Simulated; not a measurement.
The cell whose phonons are given is a generated cell of Pd: the first start was made by placing the elements on the sites of a structure type, and the end was not matched to a known phase here, so it may be hypothetical. Known forms of Pd include space group No. 225.

Phonons of a relaxed structure of Pd by density-functional perturbation theory (low response-accuracy setting, no LO–TO term) at Γ and zone-boundary points with q components 0 or ½ of the primitive reciprocal vectors. All values below come from PBE (plane waves to 420 eV, PAW, scalar-relativistic). Γ-centred k-mesh 16×16×16, Fermi–Dirac smearing 0.05 eV. The values are rounded to 5 cm⁻¹; in metals and narrow-gap cells they move by 10 % and more with mesh and smearing.

```xyz
2
Lattice="1.3721 0.7922 4.9033 -1.3721 0.7922 4.9033 0.0000 -1.5844 4.9033" Properties=species:S:1:pos:R:3 pbc="T T T"
Pd     0.0000     0.0000     1.2971
Pd     0.0000     0.0000    13.4129
```

Space group R-3m (No. 166).

| q | wavenumbers (cm⁻¹; i marks imaginary) |
|---|---|
| Γ | 0 (×3), 25 (×2), 215 |
| L (½, 0, 0) | 70, 110, 120, 185, 200, 210 |
| F (½, ½, 0) | 105, 110, 130, 165, 200, 205 |
| T (½, ½, ½) | 35i (×2), 60 (×2), 155 (×2) |

### Question
What do these wavenumbers say about the structure?

### Answer
It is dynamically unstable: imaginary modes at T (½, ½, ½) (35i cm⁻¹).

### Question
The atoms are displaced along the most unstable mode at T (½, ½, ½) (one member of a degenerate set) (largest move 0.15 Å) and cell and atoms are relaxed. What results?

### Answer
The pattern moves Pd by 1.00 (largest amplitude of each element, relative to the largest of all) and lowers the symmetry to C2/m (No. 12) in a cell of 4 atoms. On relaxation it does not go back: it reaches R-3m (No. 166), 0.12 eV/atom below the parent; volume -3.9 %.

Space group R-3m, hexagonal axes (No. 166); a = b = 2.7811 Å, c = 27.5186 Å, α = β = 90.00°, γ = 120.00°

```
atom  site  symmetry       x       y       z
----  ----  --------  ------  ------  ------
Pd      6c        3m  0.0000  0.0000  0.1247
Pd      6c        3m  0.0000  0.0000  0.2919
```
(The calculation used a cell of 4 atoms; values per cell refer to that cell.)

No spin polarisation in the result. A magnetic state may lie lower.
